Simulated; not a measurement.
Here is the system:

Cu2Se:
```yaml
crystal:
  lattice:
    - [0.00000, 2.86931, 2.86931]
    - [2.86931, 0.00000, 2.86931]
    - [2.86931, 2.86931, 0.00000]
  atoms:
    - { symbol: Cu, position: [0.75000, 0.75000, 0.75000] }
    - { symbol: Cu, position: [0.50000, 0.50000, 0.50000] }
    - { symbol: Se, position: [0.00000, 0.00000, 0.00000] }
```

This is the r²SCAN-relaxed structure.

Q: All from r²SCAN in a plane-wave PAW code, unless another level is named. Give the highest zone-centre frequency.

A: 173 cm⁻¹.

Q: What about the bulk modulus (Birch–Murnaghan fit)?

A: 986 kbar.

Q: Give the elastic constants (relaxed ions, GPa).

A: C11 = 90.5, C12 = 103, C44 = -27.7.

Space group F-43m. The workflow started from an entry of the Crystallography Open Database (COD). Whether it is the stable phase at ambient conditions was not checked. Symmetry was held in the r²SCAN relaxation. At this level the phase is mechanically unstable. No spin polarisation was allowed. A small band overlap can be real or an error of a semilocal functional. As this level gives no gap, shear constants depend on the k-mesh and smearing (Fermi–Dirac, 0.1 eV here). As this level gives no gap, phonon frequencies hold no LO–TO term and depend on the k-mesh and smearing (Fermi–Dirac, 0.1 eV here).

Potentials: the later of the program's two PAW sets.
